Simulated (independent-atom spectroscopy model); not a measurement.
Simulated ion backscattering from a thin film (Rutherford cross sections with L'Ecuyer screening, mean atomic weights, no energy loss or resonances); ideal resolution, and atoms about as light as the ion give no peak. Conditions: 3 MeV ⁷Li ions, scattering angle 170°.

Question: Which composition gives this spectrum?

```csv
energy (keV),relative intensity
1862,20.1
2009,12.4
2492,100.0
```

In this model the signal per atom, relative to the largest, is 0.201 for the peak at 1862, 0.248 for the peak at 2009, 1.00 for the peak at 2492.

A. SmGaNi
B. SmGa₂Ni₃
C. SmGa₂Ni
D. Sm₂GaNi₂

Answer: D. Assignments: 1862 Ni, 2009 Ga, 2492 Sm. Intensity over signal per atom gives Ni 20.1/0.201 ≈ 100, Ga 12.4/0.248 ≈ 50, Sm 100.0/1.00 ≈ 100, in the ratio 2 : 1 : 2.
